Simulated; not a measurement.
Here is the system:

CsGdS2:
```xyz
4
Lattice="2.0671 1.1934 8.0677 -2.0671 1.1934 8.0677 0.0000 -2.3869 8.0677" Properties=species:S:1:pos:R:3 pbc="T T T"
Cs     0.0000     0.0000     0.0000
Gd     0.0000     0.0000    12.1016
S      0.0000     0.0000     5.5093
S      0.0000     0.0000    18.6938
```
The run is spin-polarised, in the one order tried: ferromagnetic.

This is the r²SCAN-relaxed structure.

All from r²SCAN in a plane-wave PAW code, unless another level is named. Estimate the Bader charges.

Cs +0.79, Gd +1.95, S -1.37 e.

Space group R-3m. The workflow started from an entry of the Crystallography Open Database (COD, 293 K), which files this formula under 2 space groups. Its standing as an ambient phase is unchecked. The r²SCAN relaxation kept the symmetry of its start; its stability against distortions is not shown here. The final state is ferromagnetic, the only order run, not a proven ground state. The cell computed holds one magnetic atom, so no antiferromagnetic order was within reach. Caveat: open 4f shells can settle in a state that is not the lowest. Other orbital occupations within this spin state were not tried. No Hubbard U is applied. Scalar-relativistic: spin–orbit coupling is off unless named, which matters more the heavier the elements.

Potentials: the later of the program's two PAW sets.
